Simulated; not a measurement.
TaV₂ (cubic Laves (MgCu2 type), Fd-3m) at seven volumes, DFT-r²SCAN with PAW potentials, scaled uniformly. One row is withheld.

```tsv
V (Å³/atom)	P (GPa)
13.574	23.43
14.021	14.41
14.469	6.67
14.916	0.00
15.364	?
15.811	-10.72
16.259	-15.02
```

Q: Fit the shown pressures and predict the withheld one.

A: Third-order Birch–Murnaghan: P = (3/2)B₀(x^(7/2) − x^(5/2))[1 + (3/4)(B′ − 4)(x − 1)] with x = (V₀/V)^(2/3). Least squares on the six rows gives V₀ = 14.916 Å³/atom, B₀ = 206.4 GPa, B′ = 3.94. At V = 15.364, x = 0.9805 and P = -5.76 GPa. The run itself gave -5.75 GPa.

The workflow started from an entry of the Crystallography Open Database (COD). Whether it is the stable phase at ambient conditions was not checked. The r²SCAN relaxation kept the symmetry of its start; whether a distortion lowers the energy is not shown. The workflow began spin-polarised and lost its moments. Scalar-relativistic: spin–orbit coupling is off unless named, which matters more the heavier the elements.

Potentials: the later of the program's two PAW sets.
